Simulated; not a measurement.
Polymorphs of BeZnSe

These are results of an electronic-structure code, DFT PBE, scalar-relativistic, plane waves, PAW, not measurements. All cells share a 420 eV cutoff and Γ-centred k meshes spaced at most about 0.3 Å⁻¹ (about 0.25 or finer for metals, 2π included). No spin polarisation.

Energies over the elements count from the elements' standard structures at the same level, with no fitted energy shifts.

All energies are static (0 K, no zero-point motion). Only the structures computed here compete, so a lower one can exist. The k mesh leaves some 4 meV/atom of noise in the energy of each metallic cell. No dispersion correction is applied, so the spacing and binding between layers, chains or molecules are poorly described (Pca2_1, P4/nmm at 22.4 Å³/atom, P4/nmm at 23.2 Å³/atom), and this can change margins and order among such cells. The reference form of Se is held partly by dispersion forces, which this level lacks.

Invented guesses were relaxed alike, and ends that match in structure were merged. ΔE counts from the first row. Coordination counts Se atoms around Be and Zn (those within 1.25 times the shortest such distance or 1.15 times the sum of covalent radii; a plus sign parts nearer from farther groups; the shortest distance is added where it is long for a bond). The ends were matched against large subsets of the Crystallography Open Database and the Materials Project, so a missing match doesn't prove that a structure is unreported.

```tsv
#	reached from	type and space group	atoms	Å³/atom	coordination	ΔE (meV/atom)	gap on mesh (eV)	in databases
1	a relaxed cell, shaken at random and relaxed again	Pca2_1 (No. 29)	12	25.0	Be 4, Zn 7 from 4.7 Å	0	0.00	no match
2	a cell proposed by chemical analogy	P4/nmm (No. 129)	6	22.4	Be 4, Zn 1+4 from 3.7 Å	48	0.00	no match
3	a cell proposed by chemical analogy	P4/nmm (No. 129)	6	23.2	Be 4, Zn 4 from 4.3 Å	50	0.00	no match
```

The lowest: Space group Pca2_1 (No. 29), orthorhombic, a = 5.182 Å, b = 12.157 Å, c = 4.761 Å. Around Be lie 4 Se at 2.24 Å, 2 Be at 2.38 Å and 2 Be at 2.59 Å; around Zn lie 6 Zn at 2.59–2.71 Å; around Se lie 4 Be at 2.24 Å. Its energy over the elements is −0.33 eV/atom. A negative formation energy is needed for stability but isn't enough: competing phases decide. An observed structure of this formula, if there is one, may be missing.

```yaml
crystal:
  lattice:
    - [5.18155, 0.00000, 0.00000]
    - [0.00000, 12.15750, 0.00000]
    - [0.00000, 0.00000, 4.76131]
  atoms:
    - { symbol: Be, position: [0.75000, 0.99999, 0.49770] }
    - { symbol: Be, position: [0.25000, 0.00001, 0.99770] }
    - { symbol: Be, position: [0.75000, 0.99999, 0.99770] }
    - { symbol: Be, position: [0.25000, 0.00001, 0.49770] }
    - { symbol: Zn, position: [0.37502, 0.50013, 0.75463] }
    - { symbol: Zn, position: [0.12498, 0.50013, 0.25464] }
    - { symbol: Zn, position: [0.87502, 0.49987, 0.75463] }
    - { symbol: Zn, position: [0.62498, 0.49987, 0.25464] }
    - { symbol: Se, position: [0.49998, 0.88598, 0.74770] }
    - { symbol: Se, position: [0.00002, 0.88598, 0.24770] }
    - { symbol: Se, position: [0.99998, 0.11402, 0.74770] }
    - { symbol: Se, position: [0.50002, 0.11402, 0.24770] }
```

The second: Space group P4/nmm (No. 129), tetragonal, a = 3.627 Å, c = 10.198 Å. Around Be lie 4 Se at 2.26 Å and 4 Be at 2.56 Å; Zn is surrounded by 4 Zn at 2.56 Å; around Se lie 4 Be at 2.26 Å. Counting Se atoms around Be and Zn, the first has Be 4, Zn 7 from 4.7 Å and the second has Be 4, Zn 1+4 from 3.7 Å. Cells relaxed within their symmetry can be saddle points. Some structure types and database cells were kept out of the candidates from the start, so a known form may be missing.
